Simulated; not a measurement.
A starting guess for GeMo:

```xyz
2
Lattice="3.1704 0.0000 0.0000 0.0000 3.1704 0.0000 0.0000 0.0000 3.1704" Properties=species:S:1:pos:R:3 pbc="T T T"
Mo     0.0000     0.0000     0.0000
Ge     1.5852     1.5852     1.5852
```

What pressure does plane-wave PAW r²SCAN find here?

-10.3 GPa.

Cell and atoms are relaxed under the start's symmetry. What changes?

The volume shrinks by 5.6 % and the energy changes by -30 meV/atom; space group Pm-3m. Structure at the end of this first relaxation, on a coarse k-mesh:
```xyz
2
Lattice="3.1102 0.0000 0.0000 0.0000 3.1102 0.0000 0.0000 0.0000 3.1102" Properties=species:S:1:pos:R:3 pbc="T T T"
Mo     0.0000     0.0000     0.0000
Ge     1.5551     1.5551     1.5551
```

The cell is a constructed one: a structure type filled with these elements; neither database checked (COD, Materials Project) lists it. Whether it is the stable phase at ambient conditions was not checked. The cell was relaxed with r²SCAN under the symmetry of its start; its stability against distortions is not shown here. The run is not spin-polarised.

Potentials: the earlier of the program's two PAW sets. The files were generated under PBE; for other functionals the program regenerates the frozen cores, and for LDA and PBEsol the local potential too.
